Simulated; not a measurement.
**ZnGeN$_{2}$: computed property card**

ZnGeN₂:
```
CELL_PARAMETERS angstrom
      5.44584     0.00000     0.00000
      0.00000     6.40917     0.00000
      0.00000     0.00000     5.18724
ATOMIC_POSITIONS crystal
  N  0.06726 0.11139 0.35985
  N  0.93274 0.88861 0.85985
  N  0.43274 0.61139 0.85985
  N  0.56726 0.38861 0.35985
  Zn 0.08402 0.62466 0.99964
  Zn 0.91598 0.37534 0.49964
  Zn 0.41598 0.12466 0.49964
  Zn 0.58402 0.87534 0.99964
  Ge 0.07724 0.12545 0.99994
  Ge 0.92276 0.87455 0.49994
  Ge 0.42276 0.62545 0.49994
  Ge 0.57724 0.37455 0.99994
  N  0.09670 0.63894 0.39056
  N  0.90330 0.36106 0.89056
  N  0.40330 0.13894 0.89056
  N  0.59670 0.86106 0.39056
```

Space group Pna2_1 (No. 33); conventional cell a = 5.446 Å, b = 6.409 Å, c = 5.187 Å, α = β = γ = 90.00°.

Method: DFT-PBEsol with PAW potentials. The cell and atoms are relaxed at this level. Other levels are named where they apply.

**Cell and energy**

```
Property                                                      Result
-----------------------------------------------------  -------------
Volume per atom                                             11.32 Å³
Density                                                   6.09 g/cm³
Formation energy from the elements (no fitted shifts)  -0.30 eV/atom
```

**Electronic structure**

```
Property                                                                           Value
------------------------------------------------  --------------------------------------
Band gap                                                                1.81 eV (direct)
Valence-band maximum                                                                at Γ
Conduction-band minimum                                                             at Γ
Electron effective mass                           0.17, 0.19, 0.19 mₑ (principal values)
Electron effective mass with spin–orbit coupling  0.17, 0.19, 0.19 mₑ (principal values)
Hole effective mass                                 0.18, 2.5, 2.9 mₑ (principal values)
Hole effective mass with spin–orbit coupling        0.18, 2.5, 2.7 mₑ (principal values)
HSE06 gap on the PBEsol cell                                                     3.22 eV
Gap with spin–orbit coupling                                                     1.81 eV
```

**Mechanics**

```
Item                                                                                                                                                        Result
-----------------------------------------------------------  -----------------------------------------------------------------------------------------------------
Bulk modulus (Birch–Murnaghan fit)                                                                                                                         180 GPa
Pressure derivative B′                                                                                                                                         4.5
Elastic constants (relaxed ions, GPa)                        C11 = 320, C22 = 313, C33 = 368, C12 = 126, C13 = 89.2, C23 = 95.2, C44 = 87.7, C55 = 79.8, C66 = 100
Mechanical stability                                                                                                        stable (all eigenvalues of C positive)
Hill bulk and shear moduli                                                                                                                        180 and 98.1 GPa
Young's modulus                                                                                                                                            249 GPa
Poisson's ratio                                                                                                                                               0.27
Debye temperature from the elastic constants                                                                                                                 592 K
Piezoelectric stress constants (proper, relaxed ions, C/m²)                                                e15 = -0.30, e24 = -0.27, e31 = e32 = -0.43, e33 = 0.67
```

The PBEsol relaxation kept the symmetry of its start. Signs of piezoelectric constants follow the polarity of the cell as given. The references are the lowest solids computed at this level, not always the standard phases (solids in place of the gases). Scalar-relativistic: spin–orbit coupling is off unless named, which matters more the heavier the elements.

Potentials: the later of the program's two PAW sets.
